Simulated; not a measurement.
Polymorphs of RbCl, each relaxed with PBEsol in a plane-wave PAW code:

A: CsCl type (Pm-3m)
a = b = c = 3.887 Å, α = β = γ = 90.00°

| atom | site | symmetry | x | y | z |
|---|---|---|---|---|---|
| Rb | 1a | m-3m | 0.0000 | 0.0000 | 0.0000 |
| Cl | 1b | m-3m | 0.5000 | 0.5000 | 0.5000 |

B: rock salt (Fm-3m)
a = b = c = 6.5432 Å, α = β = γ = 90.00°

```tsv
atom	site	symmetry	x	y	z
Rb	4a	m-3m	0.0000	0.0000	0.0000
Cl	4b	m-3m	0.5000	0.5000	0.5000
```

Problem. Rank these by energy per atom at 0 K (lowest first), as PBEsol gives it.

Solution. B (+0 meV/atom), A (+34 meV/atom)

Problem. Give each one's gap.

Solution. A 4.94 eV; B 4.90 eV.

Not the usual ambient phase: A. All cells were relaxed under the symmetry of their starts (and spin orders); stability against distortions was not tested throughout. Scalar-relativistic: spin–orbit coupling is off unless named, which matters more the heavier the elements.

Energies hold the estimated change up to a 700 eV cutoff; steps of a few meV lie near the error of the meshes.

Potentials: the later of the program's two PAW sets.
